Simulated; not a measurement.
**Two-dimensional Ag₂Rh, first-principles data**

Ag₂Rh:
```yaml
crystal:
  lattice:
    - [4.67282, 0.00000, 0.00000]
    - [-2.33641, 4.04678, 0.00000]
    - [0.00000, 0.00000, 26.00000]
  atoms:
    - { symbol: Ag, position: [0.33333, 0.66667, 0.50000] }
    - { symbol: Ag, position: [0.66667, 0.33333, 0.50000] }
    - { symbol: Rh, position: [0.00000, 0.00000, 0.50000] }
```
The run is spin-polarised; directions of the spins, atom by atom: 0 0 ↑.
The layer is periodic in x and y and isolated along z.

Method: r²SCAN+D4 in a plane-wave PAW code. Lattice and atoms are relaxed at this level; other levels are named.

**Structure**

- In-plane lattice: a = 4.673 Å
- Distance between the outermost nuclei: 0.00 Å

**Electronic structure**

- Electronic character: metallic
- Work function: 4.86 eV

**Magnetism**

Magnetic order: ferromagnetic
Net moment: 0.45 μB per atom

Space group P6/mmm. The layer was typed in or built on a layer type; whether it exists free-standing was not checked. It is flat by the symmetry kept. Symmetry was held in the r²SCAN+D4 relaxation; its stability against distortions is not shown here. The final state is ferromagnetic, the only order run, not a proven ground state. Other orbital occupations within this spin state were not tried. The pairwise dispersion correction was not fitted to metals.

Potentials: the later of the program's two PAW sets.
